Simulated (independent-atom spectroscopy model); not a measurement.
**Photoelectron survey of NdSiRu**

Material: NdSiRu, density 7.573 g/cm³ (from a cell in the Crystallography Open Database). Simulated without chemical shifts from Dirac-Slater cross sections, dipole angular factors and TPP-2M paths; analyser transmission is flat. The TPP-2M gap parameter is set to 0, which shortens the paths if the solid is an insulator. Listed are full shells bound by more than 14 eV, with kinetic energy above 150 eV and area above 1 % of the strongest (a doublet is listed only if both partners pass the cuts on binding and kinetic energy, and then whole if its stronger partner passes 1 %); Auger lines and the 2s levels of N, O and F are left out, and shallow levels are bands in real solids.

Conditions: photon energy 1253.6 eV, 54.7° between source and analyser.

```
binding energy (eV)  assignment  relative intensity
               21.1       Nd 5p                 5.0
               37.5       Nd 5s                 1.7
               43.2    Ru 4p3/2                 7.6
               46.3    Ru 4p1/2                 3.9
               75.0       Ru 4s                 3.6
               99.2    Si 2p3/2                 4.6
               99.8    Si 2p1/2                 2.4
              120.5       Nd 4d                58.1
              149.7       Si 2s                 6.8
              224.6    Nd 4p3/2                20.1
              243.3    Nd 4p1/2                 9.2
              280.0    Ru 3d5/2                52.6
              284.2    Ru 3d3/2                36.1
              319.2       Nd 4s                 7.6
              461.5    Ru 3p3/2                35.3
              483.3    Ru 3p1/2                17.2
              586.1       Ru 3s                11.6
              980.4    Nd 3d5/2               100.0
             1003.3    Nd 3d3/2                65.4
```
